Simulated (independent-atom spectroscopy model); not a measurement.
# X-ray reflectivity of Cr / SiC / MgO

Calculated: specular X-ray reflectivity by Parratt recursion with Névot-Croce roughness and Henke factors; no beam divergence or background; θ is the grazing angle of incidence, not 2θ. Photon energy 10000 eV; layers from the top.

```
layer  density (g/cm³)  thickness (nm)  roughness of its top (nm)
   Cr             6.47            10.2                       0.59
  SiC              2.9            2.11                        0.7
  MgO             3.58       substrate                        0.7
```

```csv
θ (°),log₁₀ R
0.1,-0.02
0.15,-0.04
0.2,-0.06
0.25,-0.22
0.3,-0.46
0.35,-0.85
0.4,-1.48
0.45,-2.40
0.5,-2.31
0.55,-2.09
0.6,-2.15
0.65,-2.43
0.7,-2.94
0.75,-3.69
0.8,-3.45
0.85,-3.17
0.9,-3.16
0.95,-3.34
1,-3.72
1.05,-4.30
1.1,-4.47
1.15,-4.19
1.2,-4.10
1.25,-4.18
1.3,-4.42
1.35,-4.78
1.4,-5.14
1.45,-5.18
1.5,-5.09
1.55,-5.08
1.6,-5.18
1.65,-5.38
1.7,-5.66
1.75,-5.94
1.8,-6.07
1.85,-6.05
1.9,-6.05
1.95,-6.14
2,-6.32
2.05,-6.60
```

The reflectivity stays below one half from 0.3° on. Away from its ends the grid shows 4 minima deeper than 0.02 in log₁₀ R, and log₁₀ R is -6.6 at 2.05°.
